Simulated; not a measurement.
LiF with Sr replacing Li: gradients before and after relaxing the atoms

Start: a supercell of LiF (rock salt type, Fm-3m) built from an entry of the Crystallography Open Database (COD), with all atoms left at the host's positions.

Space group Fm-3m (No. 225); a = 12.0840 Å.

```
site  Wyckoff  site symmetry       x       y       z
  Sr       4a           m-3m  0.0000  0.0000  0.0000
 Li2      48h           m.m2  0.1667  0.1667  0.0000
 Li5      32f            .3m  0.3333  0.1667  0.1667
Li15      24e           4m.m  0.5000  0.5000  0.3333
 F28      32f            .3m  0.1667  0.1667  0.1667
 F30      24e           4m.m  0.5000  0.5000  0.1667
 F32      48i           m.m2  0.5000  0.3333  0.3333
 F41       4b           m-3m  0.5000  0.5000  0.5000
```

One atom of each set is listed; the run and its k-mesh use a cell of 54 atoms with edges of 8.54, 8.54, 8.54 Å.

All values are calculated (DFT, PBE, plane waves and PAW, scalar-relativistic, 420 eV cutoff, Γ-centred 3×3×3 k-points, Fermi–Dirac smearing 0.01 eV, cell charge +1), not measured.

The largest force at the start is 5.0 eV/Å. Relaxing the ions at fixed cell moves them by 0.234 Å at most (atom 30, F) and 0.106 Å rms.

```json
{"site": "Sr", "moved (Å)": "0.000", "first shell before": "6 F at 2.01 Å", "first shell after": "6 F at 2.25 Å", "V_zz before (10²¹ V/m²)": "0.00", "η before": "–"}
{"site": "Li2", "moved (Å)": "0.143", "first shell before": "6 F at 2.01 Å", "first shell after": "6 F at 1.92–2.12 Å", "V_zz before (10²¹ V/m²)": "0.075", "η before": "0.52"}
{"site": "Li15", "moved (Å)": "0.061", "first shell before": "6 F at 2.01 Å", "first shell after": "6 F at 1.84–2.01 Å", "V_zz before (10²¹ V/m²)": "0.030", "η before": "0.00"}
{"site": "F28", "moved (Å)": "0.023", "first shell before": "6 Li at 2.01 Å", "first shell after": "6 Li at 2.01–2.03 Å", "V_zz before (10²¹ V/m²)": "0.83", "η before": "0.00"}
{"site": "F30", "moved (Å)": "0.234", "first shell before": "5 Li at 2.01 Å, 1 Sr at 2.01 Å", "first shell after": "5 Li at 1.84–2.12 Å, 1 Sr at 2.25 Å", "V_zz before (10²¹ V/m²)": "-4.74", "η before": "0.00"}
{"site": "F32", "moved (Å)": "0.002", "first shell before": "6 Li at 2.01 Å", "first shell after": "6 Li at 1.92–2.01 Å", "V_zz before (10²¹ V/m²)": "0.49", "η before": "0.11"}
```

Q: What are V_zz and η after the relaxation?

A: 

```tsv
site	V_zz after	η after	change of V_zz
Sr	0.00	–	0.00
Li2	0.12	0.42	+0.04
Li15	-0.054	0.00	-0.08
F28	0.29	0.00	-0.54
F30	-1.71	0.00	+3.03
F32	-1.33	0.46	-1.82
```

The largest change of V_zz is on F30, from -4.74 to -1.71. In per cent, |V_zz| changes by -65 to -64 on F (all sites that start above 0.5). Where |V_zz| stays above 0.1, η moves most on F32, from 0.11 to 0.46. V_zz changes sign on F32 (same axis), Li15 (same axis). Other sites with |V_zz| of 0.02 or less aren't listed.

The defect repeats with the cell of 54 atoms, so it feels its images: sites between two images don't show the values beside a lone defect, and zeros or small values of η there can come from the images' arrangement. A uniform background compensates the cell's charge. Without spin–orbit coupling (the program notes it for Sr) the gradients can shift by some per cent, and by up to a factor of two, as the program warns. With these PAW files V_zz is typically within 2 to 3 % of all-electron values, but misses above 10 % occur on Li.
Before: The cell keeps the host's lattice, where the PBE pressure is 14 GPa (in a charged cell this depends on the convention for the mean potential). The neighbours have not yet relaxed around the defect (largest force 5.0 eV/Å), so the values at and beside it are those of a strained start, not of the defect in a real crystal.
After: The relaxation keeps the site symmetry m-3m of the start, so the impurity can't leave its site; a start off the site could end lower. The cell keeps the host's lattice, where the PBE pressure is 10 GPa (in a charged cell this depends on the convention for the mean potential).

Run times: of two timed runs behind this (inputs of 54 atoms), the shorter needed 61 s of wall time and the longer 2.9 min, on one thread of Arm Neoverse V1. Launch command: `dft run input.yaml --threads 1 --pin off --max-ram 3072MiB --backend cpu --events-out ev --progress --plain --runs-dir out`. The machines were shared, and the program was a development build.
